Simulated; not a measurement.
Input:

Input:
```yaml
crystal:
  lattice:
    - [-2.1762084204, 2.1762084204, 3.3308336181]
    - [2.1762084204, -2.1762084204, 3.3308336181]
    - [2.1762084204, 2.1762084204, -3.3308336181]
  atoms:
    - { symbol: B, position: [0.25, 0.75, 0.5] }
    - { symbol: P, position: [0.0, 0.0, 0.0] }
    - { symbol: O, position: [0.2653263735, 0.3854932746, 0.3970310344] }
    - { symbol: O, position: [0.6145067254, 0.0115377598, 0.8798330989] }
    - { symbol: O, position: [0.9884622402, 0.8682953391, 0.6029689656] }
    - { symbol: O, position: [0.1317046609, 0.7346736265, 0.1201669011] }
kpoints:
  mp_grid: { grid: [9, 9, 9] }
hamiltonian:
  xc: r2scan
  pseudopotentials: { kind: paw }
scf:
  occupations: { method: gaussian, width: 0.01 }
relax:
  f_tol: 0.01
  max_steps: 60
  cell: { stress_tol: 0.03 }
output: { eigenvalues: true }
```

Output (shortened):

```
Pseudopotential: B, paw, valence charge 3
Pseudopotential: P, paw, valence charge 5
Pseudopotential: O, paw, valence charge 6
Functional definition: r2SCAN
Crystal: 6 atoms, lattice volume = 63.098 Å³
Basis set: ecut = 500 eV, 1581 PW (Γ), exchange–correlation on 144×144×144 points (64 copies of the dense FFT grid, shifted against one another)
Bands: 22, of which v1, the nominal top of the filled ones, is band 16 counted from 1 (15 counted from 0)
Symmetry: 4 space group operations
Space group: I-4 (ITA 82), of the structure as read, at distance tolerance 4.0e-5 Å
k-points: 105 of 729 (time reversal used)
SCF iter   1: F=—  HF=-3194.336862 eV  |F-HF|=—  |Δ(HF+E_count)|=         —  Δρ=9.69e-3  dr2=5.45e-2  dr2_τ=6.94e-1  ethr=1.77e-3  ⟨swp⟩=7.8  Hψ=15186  notcnv=0
preconditioner: auto → none
SCF iter   2: F=—  HF=-3194.532545 eV  |F-HF|=—  |Δ(HF+E_count)|=   1.96e-1  Δρ=5.45e-3  dr2=6.96e-3  dr2_τ=1.70e-3  ethr=1.70e-4  ⟨swp⟩=3.1  Hψ=5726  notcnv=0  defer=186
SCF iter   3: F=—  HF=-3194.533007 eV  |F-HF|=—  |Δ(HF+E_count)|=   4.61e-4  Δρ=1.93e-3  dr2=1.06e-3  dr2_τ=1.46e-4  ethr=2.18e-5  ⟨swp⟩=3.3  Hψ=4136  notcnv=0  defer=186
SCF iter   4: F=—  HF=-3194.533108 eV  |F-HF|=—  |Δ(HF+E_count)|=   1.02e-4  Δρ=3.36e-4  dr2=4.43e-5  dr2_τ=7.45e-6  ethr=3.32e-6  ⟨swp⟩=2.3  Hψ=3868  notcnv=0  defer=186
SCF iter   5: F=—  HF=-3194.533101 eV  |F-HF|=—  |Δ(HF+E_count)|=   6.74e-6  Δρ=1.02e-4  dr2=2.33e-6  dr2_τ=4.14e-7  ethr=1.38e-7  ⟨swp⟩=2.5  Hψ=4121  notcnv=0  defer=186
SCF iter   6: F=—  HF=-3194.533103 eV  |F-HF|=—  |Δ(HF+E_count)|=   1.29e-6  Δρ=2.19e-5  dr2=1.64e-7  dr2_τ=1.98e-8  ethr=7.29e-9  ⟨swp⟩=2.1  Hψ=3528  notcnv=0  defer=186
SCF iter   7: F=-3194.533103 eV  HF=-3194.533103 eV  |F-HF|=3.30e-9  |Δ(HF+E_count)|=   7.74e-8  Δρ=5.02e-6  dr2=3.70e-9  dr2_τ=8.39e-10  ethr=3.13e-10  ⟨swp⟩=11.9  Hψ=11901  notcnv=0
SCF 1 converged in 7 iterations: F = -3194.533103 eV  dr2 = 3.70e-9
relax step   1: F+E_penalty+E_count = -3194.53310272 eV  Δ(F+E_penalty+E_count) = +0.000e0 eV  max|allowed force component| = 7.100e-3 eV/Å  Δτ_max = 0.0000 Å  P = +0.022 GPa  Ω = 63.098 Å³  (7 SCF iters, dr2 threshold 1.00e-7 eV, accepted)
Crystal: 6 atoms, lattice volume = 63.092 Å³
iter 1 solved again at ethr=1.19e-9 eV; its pass at ethr=3.10e-3 eV (dr2=3.82e-7 eV) is discarded
SCF iter   1: F=—  HF=-3194.533111 eV  |F-HF|=—  |Δ(HF+E_count)|=         —  Δρ=3.99e-5  dr2=4.67e-7  dr2_τ=7.08e-6  ethr=1.19e-9  ⟨swp⟩=3.7  Hψ=15153  notcnv=0
preconditioner: auto → none
SCF iter   2: F=—  HF=-3194.533111 eV  |F-HF|=—  |Δ(HF+E_count)|=   6.30e-7  Δρ=1.94e-5  dr2=8.69e-8  dr2_τ=8.08e-9  ethr=1.19e-9  ⟨swp⟩=2.0  Hψ=3943  notcnv=0
SCF iter   3: F=-3194.533111 eV  HF=-3194.533111 eV  |F-HF|=8.63e-10  |Δ(HF+E_count)|=  9.47e-10  Δρ=3.28e-6  dr2=3.35e-9  dr2_τ=4.86e-10  ethr=1.32e-11  ⟨swp⟩=5.0  Hψ=12111  notcnv=0
SCF 2 converged in 3 iterations: F = -3194.533111 eV  dr2 = 3.35e-9
relax step   2: F+E_penalty+E_count = -3194.53311137 eV  Δ(F+E_penalty+E_count) = -8.658e-6 eV  max|allowed force component| = 5.641e-3 eV/Å  Δτ_max = 0.0002 Å  P = +0.016 GPa  Ω = 63.092 Å³  energy of the carried Pulay correction = +3.562e-6 eV  (3 SCF …
Crystal: 6 atoms, lattice volume = 63.053 Å³
iter 1 solved again at ethr=3.25e-8 eV; its pass at ethr=3.10e-3 eV (dr2=1.04e-5 eV) is discarded
SCF iter   1: F=—  HF=-3194.533126 eV  |F-HF|=—  |Δ(HF+E_count)|=         —  Δρ=2.07e-4  dr2=1.19e-5  dr2_τ=1.90e-4  ethr=3.25e-8  ⟨swp⟩=2.8  Hψ=13985  notcnv=0
preconditioner: auto → none
SCF iter   2: F=—  HF=-3194.533143 eV  |F-HF|=—  |Δ(HF+E_count)|=   1.78e-5  Δρ=1.05e-4  dr2=2.28e-6  dr2_τ=2.49e-7  ethr=3.25e-8  ⟨swp⟩=2.0  Hψ=4592  notcnv=0
SCF iter   3: F=—  HF=-3194.533144 eV  |F-HF|=—  |Δ(HF+E_count)|=   6.60e-7  Δρ=2.11e-5  dr2=2.39e-7  dr2_τ=3.31e-8  ethr=7.13e-9  ⟨swp⟩=2.1  Hψ=3393  notcnv=0
SCF iter   4: F=—  HF=-3194.533144 eV  |F-HF|=—  |Δ(HF+E_count)|=   4.53e-8  Δρ=8.85e-6  dr2=1.52e-8  dr2_τ=1.86e-9  ethr=7.48e-10  ⟨swp⟩=2.0  Hψ=3571  notcnv=0
SCF iter   5: F=—  HF=-3194.533144 eV  |F-HF|=—  |Δ(HF+E_count)|=   4.81e-9  Δρ=2.90e-6  dr2=4.01e-9  dr2_τ=4.44e-10  ethr=7.05e-12  ⟨swp⟩=6.0  Hψ=11105  notcnv=0
SCF iter   6: F=-3194.533144 eV  HF=-3194.533144 eV  |F-HF|=6.64e-11  |Δ(HF+E_count)|=  6.04e-10  Δρ=7.13e-7  dr2=2.41e-10  dr2_τ=2.68e-11  ethr=7.05e-12  ⟨swp⟩=4.6  Hψ=7725  notcnv=0
SCF 3 converged in 6 iterations: F = -3194.533144 eV  dr2 = 2.41e-10
relax step   3: F+E_penalty+E_count = -3194.53314390 eV  Δ(F+E_penalty+E_count) = -3.253e-5 eV  max|allowed force component| = 1.204e-3 eV/Å  Δτ_max = 0.0010 Å  P = -0.001 GPa  Ω = 63.053 Å³  energy of the carried Pulay correction = +2.590e-5 eV  (6 SCF …
Crystal: 6 atoms, lattice volume = 63.053 Å³
iter 1 solved again at ethr=8.99e-7 eV; its pass at ethr=3.10e-3 eV (dr2=2.88e-4 eV) is discarded
SCF iter   1: F=—  HF=-3194.533122 eV  |F-HF|=—  |Δ(HF+E_count)|=         —  Δρ=2.79e-6  dr2=1.35e-9  dr2_τ=9.90e-10  ethr=8.99e-7  ⟨swp⟩=4.1  Hψ=21916  notcnv=0
preconditioner: auto → none
SCF iter   2: F=—  HF=-3194.533122 eV  |F-HF|=—  |Δ(HF+E_count)|=   5.08e-7  Δρ=2.00e-6  dr2=1.36e-9  dr2_τ=4.65e-10  ethr=4.21e-12  ⟨swp⟩=3.7  Hψ=5971  notcnv=0
SCF iter   3: F=—  HF=-3194.533122 eV  |F-HF|=—  |Δ(HF+E_count)|=  3.06e-10  Δρ=1.01e-6  dr2=1.96e-10  dr2_τ=8.22e-11  ethr=4.21e-12  ⟨swp⟩=2.7  Hψ=3985  notcnv=0
SCF iter   4: F=-3194.533122 eV  HF=-3194.533122 eV  |F-HF|=0.00e0  |Δ(HF+E_count)|=  3.64e-11  Δρ=1.36e-7  dr2=3.13e-12  dr2_τ=2.44e-12  ethr=1.00e-12  ⟨swp⟩=5.9  Hψ=13984  notcnv=0
SCF 4 converged in 4 iterations: F = -3194.533122 eV  dr2 = 3.13e-12
relax step   4: F+E_penalty+E_count = -3194.53312215 eV  Δ(F+E_penalty+E_count) = +2.175e-5 eV  max|allowed force component| = 1.211e-3 eV/Å  Δτ_max = 0.0000 Å  P =  0.000 GPa  Ω = 63.053 Å³  stress off target by 1.97e-3 GPa  SCF on the basis re-selected at …
basis re-selected at this cell: Δ(F+E_penalty+E_count) = +2.175e-5 eV, ΔP = +0.000 GPa vs the last step
the relaxation is at rest under the 4 symmetry operations that the run kept from its start: a minimum is not shown …
SCF converged after 4 iterations
Stability not checked: this state was not tested for a lower state beside it, because too few of the mixer's solves of this state at the end of the SCF gave a …
Free energy (F): -3194.533122 eV
Harris-Foulkes:  -3194.533122 eV  (|F-HF|=0.00e0)
Internal energy: -3194.533122 eV  (E = F + TS)
E sigma→0 (E₀):  -3194.533122 eV
Fermi energy:    6.525458 eV
--- Per-component energies (eV) ---
  E_band       = -167.442228
  E_kinetic    = 844.697995
  E_local      = -1994.240914  (includes V_loc(G=0)·N_el)
  E_nonlocal   = 230.644648
  E_hartree    = 707.451263
  E_xc         = -385.232432
  E_vxc        = -533.815900  (∫ρ·V_xc dr)
  E_paw        = -1299.494185  (= ΣΔE_a)
  E_vpaw       = -163.462713  (= ΣTr[D̂ρ^β])
  E_aug_tail   = 0.004173  (compensation charges beyond the density's cutoff)
  E_vtau       = 33.827996  (kinetic-family band-sum trace: ∫τ·v_τ [+ j·A + Jᵃ·Aᵃ] dr)
  E_ewald      = -1298.126622
  E_core_change = -0.237048  (= ΣΔE_core)
  E_smearing   =  0.000000  (= −TS)
  E_closure    = 0.000000  (closes the sum)
  Σ components = -3194.533122   (vs F -3194.533122, Δ=0.00e0)
  [band-id]    e_kinetic+e_local+e_nonlocal+2·e_hartree+e_vxc+e_vpaw+e_augmentation_tail+e_vtau = -167.442189   (vs E_band -167.442228, Δ=3.86e-5)
--- Forces (eV/Å), atoms counted from 1 ---
  atom   1  B      0.00000000     0.00000000     0.00000000
  atom   2  P      0.00000000     0.00000000     0.00000000
  atom   3  O     -0.00116598     0.00016565    -0.00121081
  atom   4  O      0.00016565     0.00116598     0.00121081
  atom   5  O      0.00116598    -0.00016565    -0.00121081
  atom   6  O     -0.00016565    -0.00116598     0.00121081
  max |Σ_I F_I| component: 7.98e-17 eV/Å
--- Stress (GPa, compression-positive) ---
        0.000385       0.000007       0.000000
       -0.000007       0.000385       0.000000
        0.000000       0.000000      -0.001971
  P = ⅓ Tr σ = -0.0004 GPa (-0.004 kbar)
--- Band table (eV; the first three rows and the last of 105) ---
  k-point 0: bands = ["-19.7701", "-16.4379", "-16.4379", "-16.2289", "-8.6277", "-4.7300", "-4.7300", "-4.0737", "-0.9569", "0.0716", "0.7455", "1.1877", "1.1877", "1.3146", "2.1881", "2.1881", "10.6606", "11.8558", "14.2657", "14.2657", "15.5237", "17.5291"]…
  k-point 1: bands = ["-19.6957", "-16.5686", "-16.4505", "-16.2489", "-8.4733", "-4.8717", "-4.6231", "-3.9457", "-1.0312", "0.1455", "0.7054", "1.0492", "1.1626", "1.2398", "2.1825", "2.2152", "10.9974", "12.0459", "14.0722", "14.2176", "15.4748", "17.1240"]…
  k-point 2: bands = ["-19.4805", "-16.9129", "-16.4804", "-16.3076", "-8.0505", "-5.1847", "-4.3316", "-3.6978", "-1.2111", "0.3020", "0.3356", "0.6852", "1.0620", "1.4306", "2.1712", "2.2792", "11.8249", "12.4735", "13.6650", "14.2463", "15.4116", "16.7508"]…
  k-point 104: bands = ["-18.7641", "-17.8360", "-16.5429", "-16.5284", "-6.1411", "-5.7396", "-3.7889", "-3.7077", "-0.8162", "-0.3773", "-0.1793", "0.2937", "0.3868", "0.5896", "2.3656", "2.3776", "12.9119", "12.9740", "13.4249", "13.5902", "16.2364", "17.3757"]
--- Relaxed structure (3 steps of the walk, 3 accepted, 1 SCFs on fresh bases) ---
  F+E_penalty+E_count = -3194.53312215 eV   max|allowed force component| = 1.211e-3 eV/Å   (the final SCF, on the basis selected at the relaxed cell)
  cell:  # Å, volume = 63.0529 Å³
    - [-2.1757686676888386, 2.1757686676888386, 3.32981253596985]
    - [2.1757686676888386, -2.1757686676888386, 3.32981253596985]
    - [2.1757686676888386, 2.1757686676888386, -3.32981253596985]
  atoms:
    - { symbol: B, position: [0.25, 0.75, 0.5] }
    - { symbol: P, position: [0.0, 0.0, 0.0] }
    - { symbol: O, position: [0.2656056565878583, 0.3855072784853407, 0.397319812666955] }
    - { symbol: O, position: [0.6144927215146593, 0.011812534181614265, 0.8800983781025178] }
    - { symbol: O, position: [0.9881874658183856, 0.8682858439209031, 0.602680187333045] }
    - { symbol: O, position: [0.13171415607909667, 0.7343943434121418, 0.11990162189748241] }
```

Cost: very roughly 2 core-minutes on shared cores.

The first step of the workflow began from a Materials Project structure, measured or hypothetical; the Crystallography Open Database files this formula in space group No. 82, but the cells were not matched. Whether it is the stable phase at ambient conditions was not checked. The r²SCAN relaxation kept the symmetry of its start; whether a distortion lowers the energy is not shown.

Potentials: the later of the program's two PAW sets.

The program is a plane-wave DFT code.
